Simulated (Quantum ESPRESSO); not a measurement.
Field gradients of Cs2NaLuCl6 from a PBE PAW density (pw.x of a modified build of Quantum ESPRESSO, JTH datasets) with the all-electron reconstruction of Petrilli and co-workers. The input of pw.x:

```
&CONTROL
  calculation = 'scf'
  prefix = 'x'
  pseudo_dir = './pseudo'
  outdir = './out'
  tprnfor = .true.
/
&SYSTEM
  ibrav = 0
  nat = 10
  ntyp = 4
  ecutwfc = 60
  ecutrho = 240
  occupations = 'fixed'
  nbnd = 51
/
&ELECTRONS
  conv_thr = 1e-11
/
ATOMIC_SPECIES
Cs 132.905 Cs.GGA_PBE-JTH.UPF
Na 22.990 Na.GGA_PBE-JTH.UPF
Lu 174.967 Lu.GGA_PBE-JTH.UPF
Cl 35.450 Cl.GGA_PBE-JTH.UPF
CELL_PARAMETERS angstrom
    0.000000000000     5.409425000000     5.409425000000
    5.409425000000     0.000000000000     5.409425000000
    5.409425000000     5.409425000000     0.000000000000
ATOMIC_POSITIONS crystal
Cs     0.750000000000     0.750000000000     0.750000000000
Cs     0.250000000000     0.250000000000     0.250000000000
Na     0.500000000000     0.500000000000     0.500000000000
Lu     0.000000000000     0.000000000000     0.000000000000
Cl     0.760590000000     0.239410000000     0.239410000000
Cl     0.239410000000     0.760590000000     0.760590000000
Cl     0.239410000000     0.760590000000     0.239410000000
Cl     0.760590000000     0.239410000000     0.760590000000
Cl     0.239410000000     0.239410000000     0.760590000000
Cl     0.760590000000     0.760590000000     0.239410000000
K_POINTS automatic
4 4 4 0 0 0
```
The cell comes from the Materials Project (a computed structure). It is Cs2NaLuCl6 in Fm-3m; whether this form has been observed was not checked. Stability against distortions was not tested. Forces on the atoms reach 0.23 eV/Å at this level. The run has no spin polarisation.

Vzz is the sum of three terms, each taken along its main axis: the smooth valence density, the ions (nucleus and frozen core) with the augmentation charges of all other spheres, and the all-electron minus smooth density in the atom's own sphere. The split hangs on the datasets.  Cores are frozen. Against all-electron runs on small test molecules, this scheme's |Vzz| missed by −3 to −9 % on Cl.

| site | smooth valence density | ions and other spheres | own sphere | Vzz (a.u.) |
|---|---|---|---|---|
| Cl (atoms 5, 6, 7, 8, 9, 10) | -0.211 | 0.241 | [?] | [?] |

Q: Complete the blanks.

A: 
- Cl (atoms 5, 6, 7, 8, 9, 10), own sphere: 0.483
- Cl (atoms 5, 6, 7, 8, 9, 10), Vzz (a.u.): 0.513
